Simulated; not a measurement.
The following input was run with an electronic-structure code.

```yaml
crystal:
  lattice:
    - [-1.4481990652, 1.6834491154, 4.1415239498]
    - [1.4481990652, -1.6834491154, 4.1415239498]
    - [1.4481990652, 1.6834491154, -4.1415239498]
  atoms:
    - { symbol: Cu, position: [0.0, 0.0, 0.0] }
    - { symbol: Si, position: [0.329922, 0.329922, 0.0] }
    - { symbol: Si, position: [0.670078, 0.670078, 0.0] }
basis:
  ecutwfc: 420
kpoints:
  mp_grid: { grid: [18, 18, 18] }
hamiltonian:
  xc: pbe
scf:
  occupations: { method: gaussian, width: 0.1 }
output:
  forces: true
  stress: true
  eigenvalues: true
  populations: true
```

It can be run as
```bash
dft run input.yaml --threads 1 --pin off --backend cpu --events-out ev --progress --plain --runs-dir out  # memory cap (--max-ram) not shown
```

The calculation used DFT PBE, scalar-relativistic, plane waves, PAW.

Abridged output:

```
Pseudopotentials: kind: paw
Pseudopotential: Cu, paw, valence charge 19, recommended cutoff 420 eV (normal)
Pseudopotential: Si, paw, valence charge 4, recommended cutoff 420 eV (normal)
Functional definition: PBE
Crystal: 3 atoms, lattice volume = 40.388 Å³
Basis set: ecut = 420 eV, 777 PW (Γ), FFT grids on a1+a3, a2+a3, a3, exchange–correlation on 48×40×64 points (8 copies of the dense FFT grid, shifted against one another)
Bands: 18, of which v1, the nominal top of the filled ones, is band 14 counted from 1 (13 counted from 0)
Symmetry: 8 space group operations
Space group: Immm (ITA 71), of the structure as read, at distance tolerance 3.4e-5 Å
k-points: 865 of 5832
Initial density: superposition of atomic densities (neutral atoms: chi_scale 0, normalization atom), corrected by the library's trained network
Initial wavefunctions: pseudopotential atomic-orbital guess
Functional: x = pbe(κ = 0.804, μ = 0.21951497), c = pbe(β = 0.06672455)
SCF iter   1: F=—  HF=-7895.669195 eV  |F-HF|=—  |Δ(HF+E_count)|=         —  Δρ=5.31e-3  dr2=7.88e-3  ethr=1.77e-3  ⟨swp⟩=5.2  Hψ=77270  notcnv=0
SCF iter   2: F=—  HF=-7895.668666 eV  |F-HF|=—  |Δ(HF+E_count)|=   5.29e-4  Δρ=1.19e-3  dr2=3.51e-4  ethr=2.92e-5  ⟨swp⟩=2.5  Hψ=30027  notcnv=0
SCF iter   3: F=—  HF=-7895.668625 eV  |F-HF|=—  |Δ(HF+E_count)|=   4.13e-5  Δρ=9.10e-4  dr2=2.74e-4  ethr=1.30e-6  ⟨swp⟩=2.8  Hψ=28554  notcnv=0
SCF iter   4: F=—  HF=-7895.668619 eV  |F-HF|=—  |Δ(HF+E_count)|=   5.93e-6  Δρ=1.56e-4  dr2=6.11e-6  ethr=1.01e-6  ⟨swp⟩=2.2  Hψ=21641  notcnv=0
SCF iter   5: F=—  HF=-7895.668619 eV  |F-HF|=—  |Δ(HF+E_count)|=   4.55e-7  Δρ=4.32e-5  dr2=6.37e-7  ethr=2.26e-8  ⟨swp⟩=2.3  Hψ=23751  notcnv=0
SCF iter   6: F=-7895.668619 eV  HF=-7895.668619 eV  |F-HF|=1.57e-8  |Δ(HF+E_count)|=   8.12e-8  Δρ=6.76e-6  dr2=1.74e-8  ethr=3.70e-10  ⟨swp⟩=5.5  Hψ=59236  notcnv=0
SCF 1 converged in 6 iterations: F = -7895.668619 eV  dr2 = 1.74e-8
SCF converged after 6 iterations
Free energy (F): -7895.668619 eV
Harris-Foulkes:  -7895.668619 eV  (|F-HF|=1.57e-8)
Internal energy: -7895.662475 eV  (E = F + TS)
E sigma→0 (E₀):  -7895.665547 eV
Entropy (-TS):   -0.006144 eV (-2.048 meV/atom)
Fermi energy:    12.928370 eV
--- Per-component energies (eV) ---
  E_band       = -391.434363
  E_kinetic    = 382.531612
  E_local      = -5575.395210  (includes V_loc(G=0)·N_el)
  E_nonlocal   = 442.216639
  E_hartree    = 2514.111732
  E_xc         = -201.746052
  E_vxc        = -211.457075  (∫ρ·V_xc dr)
  E_paw        = -2688.337693  (= ΣΔE_a)
  E_vpaw       = -457.557113  (= ΣTr[D̂ρ^β])
  E_aug_tail   = 0.000265  (compensation charges beyond the density's cutoff)
  E_ewald      = -2769.043769
  E_smearing   = -0.006144  (= −TS)
--- Forces (eV/Å), atoms counted from 1 ---
  atom   1  Cu     0.00000000     0.00000000     0.00000000
  atom   2  Si     0.00000000     0.00000000     0.16390228
  atom   3  Si     0.00000000     0.00000000    -0.16390228
--- Stress (GPa, compression-positive) ---
        0.985199       0.000000       0.000000
        0.000000       7.838848       0.000000
        0.000000       0.000000       0.800116
  P = ⅓ Tr σ = 3.2081 GPa (32.081 kbar)
--- Band table (eV; the first three rows and the last of 865) ---
  k-point 0: bands = ["-100.4520", "-57.8343", "-57.8310", "-57.8142", "-0.9025", "6.8863", "7.6731", "8.6616", "8.7614", "9.4288", "9.6199", "10.8798", "12.7598", "14.2242", "14.4743", "16.0916", "18.4037", "18.4210"]
  k-point 1: bands = ["-100.4520", "-57.8343", "-57.8310", "-57.8145", "-0.8093", "6.9554", "7.6547", "8.6849", "8.7716", "9.4385", "9.5807", "10.8861", "12.2122", "14.1852", "14.9660", "15.3142", "17.8090", "18.9426"]
  k-point 2: bands = ["-100.4519", "-57.8344", "-57.8309", "-57.8156", "-0.5306", "7.1512", "7.6041", "8.6700", "8.8030", "9.4636", "9.5423", "10.9131", "11.4715", "13.5929", "14.0400", "16.3656", "16.7083", "20.0491"]
  k-point 864: bands = ["-100.4520", "-57.8343", "-57.8311", "-57.8142", "0.3612", "2.4817", "8.6562", "8.9553", "9.1699", "9.5456", "9.6273", "10.6804", "14.1681", "14.7339", "16.3445", "17.9672", "19.6272", "19.9791"]
--- Löwdin populations: 3 sites ---
  site symbol q [e]
     0     Cu     18.3422
     1     Si      4.1875
     2     Si      4.1875
  spilling = 0.010472 (of n_electrons = 27.000000)
```

The run converged.

Timing: the PBE single point behind this (3 atoms in its input) took 45 s on one thread (processor not recorded). The program was a development build.
